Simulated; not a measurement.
**Is this Ta2AlN3 stable against decomposition?**

The calculation used DFT PBE, scalar-relativistic, plane waves, PAW. All cells share a 420 eV cutoff and Γ-centred k meshes spaced at most about 0.3 Å⁻¹ (about 0.25 or finer for metals, 2π included). No spin polarisation.

Formation energies are uncorrected and refer to the elements' standard structures at the same level (N₂ as a molecule).

Temperature and zero-point effects are left out. Spin–orbit coupling, which can matter for Ta, is left out.

The competitors are the elements and 11 reference phases of this chemical system (from databases or known types, among them AlN, Ta2Al, Ta2N, Ta3N, Ta3N5, Ta4N3, Ta4N5, Ta5Al3), relaxed at the same level; other known phases may be missing.

The candidate was reached from: Ta and Al ordered on rock salt sites.

```cif
data_structure
_symmetry_space_group_name_H-M 'I4/mmm'
_symmetry_Int_Tables_number 139
_cell_length_a 3.0430
_cell_length_b 3.0430
_cell_length_c 13.1449
_cell_angle_alpha 90.000
_cell_angle_beta 90.000
_cell_angle_gamma 90.000
_cell_volume 121.72
loop_
_atom_site_label
_atom_site_type_symbol
_atom_site_symmetry_multiplicity
_atom_site_Wyckoff_symbol
_atom_site_fract_x
_atom_site_fract_y
_atom_site_fract_z
_atom_site_occupancy
Ta1 Ta 4 e 0.50000 0.50000 0.17403 1
Al1 Al 2 a 0.00000 0.00000 0.00000 1
N1 N 4 e 0.50000 0.50000 0.35082 1
N2 N 2 b 0.50000 0.50000 0.00000 1
```

Q: Is it stable, and against what?

A: Not stable. Its formation energy is -0.960 eV/atom. The lowest competing mixture at this composition is this:

| phase | space group | source | share of atoms | ΔE_f (eV/atom) |
| --- | --- | --- | --- | --- |
| AlN | P6_3mc (No. 186) | COD | 0.3333 | -1.368 |
| TaN | P-62m (No. 189) | Materials Project | 0.6667 | -1.164 |

The mixture lies at -1.232 eV/atom, and the candidate lies 0.27 eV/atom above it. The candidate matches no cell in the subsets of the Crystallography Open Database and the Materials Project at hand. The margin is far too high for a likely synthesis.
